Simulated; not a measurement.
**Zone-centre phonons of CdTe at 2 GPa: input and output**

All numbers below come from an electronic-structure code, DFT PBEsol, scalar-relativistic, plane waves, PAW.

Launched with:
```bash
dft run input.yaml --threads 1 --pin off --max-ram 3072MiB --backend cpu --events-out ev --progress --plain --runs-dir out
```

Input (bare energies are in eV):
```yaml
crystal:
  lattice:
    - [0.0, 3.1979469874, 3.1979469874]
    - [3.1979469874, 0.0, 3.1979469874]
    - [3.1979469874, 3.1979469874, 0.0]
  atoms:
    - { symbol: Cd, position: [0.0, 0.0, 0.0] }
    - { symbol: Te, position: [0.75, 0.75, 0.75] }
basis:
  ecutwfc: 420
kpoints:
  mp_grid: { grid: [8, 8, 8] }
hamiltonian:
  xc: pbesol
scf:
  occupations: { method: fixed }
output:
  eigenvalues: true
phonons:
  method: dfpt
  dielectric: true
  rigid_motions: translations
  eigenvectors: true
```

The end of the output:
```
--- Phonons (Γ-DFPT): 2 representative perturbations + reference, on 95 of 512 k-points (Σ response iterations 7) ---
  k mesh reduced under 4 symmetry operations, with k and −k counted as one. Each operation leaves every solved perturbation unchanged. A smaller set is not considered because the run solves the response ...
  ASR residual: 4.352e-4 → 0.000e0 eV/Å²; symmetrization residual: 2.134e-5 eV/Å²
  ASR residual per site (eV/Å²): 1.15e-4 4.35e-4
  Γ frequencies (cm⁻¹): 0.00 0.00 0.00 152.34 152.34 152.34
  ε∞ (high-frequency dielectric tensor):
        8.840432     0.000000     0.000000
        0.000000     8.840432     0.000000
        0.000000     0.000000     8.840432
  ε⁰ (static dielectric tensor: ions relaxed, cell fixed):
       11.245212     0.000000     0.000000
        0.000000    11.245212    -0.000000
        0.000000    -0.000000    11.245212
  ε⁰ − ε∞ (ionic part):
        2.404780     0.000000     0.000000
        0.000000     2.404780    -0.000000
        0.000000    -0.000000     2.404780
  softest optical mode at Γ: 152.34 cm⁻¹; the repairs (sum rule, projections) moved no ω² at Γ by more than (1.11 cm⁻¹)²
  Born effective charges Z* (e; rows j = field, columns β = displacement):
    site 0:
         2.10562   -0.00000    0.00000
         0.00000    2.10562   -0.00000
         0.00000   -0.00000    2.10562
    site 1:
        -2.10562    0.00000   -0.00000
        -0.00000   -2.10562    0.00000
        -0.00000    0.00000   -2.10562
  Z* charge neutrality: 3.229e-4 e pre-enforcement
  solved inside a basis spanned on kpoints, on 10×10×10 k-points transformed towards the longest dipole: ε∞ is read to err by 2.4e-2, Z* by 2.1e-2 e (field_mesh: kpoints solves on kpoints); Z* is corrected for ...
  optical modes at Γ without the LO–TO term, one row a degenerate level:
      ω (cm⁻¹) modes IR ((D/Å)²/amu)
        152.34      3             5.1346
  optical modes at Γ + LO–TO along q̂ = [1.0000, 0.0000, 0.0000]:
      ω (cm⁻¹) modes IR ((D/Å)²/amu)
        152.34      2             3.4231
        171.81      1             1.7115
  optical modes at Γ + LO–TO along q̂ = [0.0000, 1.0000, 0.0000]:
      ω (cm⁻¹) modes IR ((D/Å)²/amu)
        152.34      2             3.4231
        171.81      1             1.7115
  optical modes at Γ + LO–TO along q̂ = [0.0000, 0.0000, 1.0000]:
      ω (cm⁻¹) modes IR ((D/Å)²/amu)
        152.34      2             3.4231
        171.81      1             1.7115
```

It took 110 s on 1 thread of Intel(R) Xeon(R) Processor @ 2.70GHz (shared host), peak memory 0.82 GiB.

Spin–orbit coupling is left out, which matters for heavy elements. The run warned that the force constants aren't converged on this k mesh, so the frequencies and all that is formed from them are rough.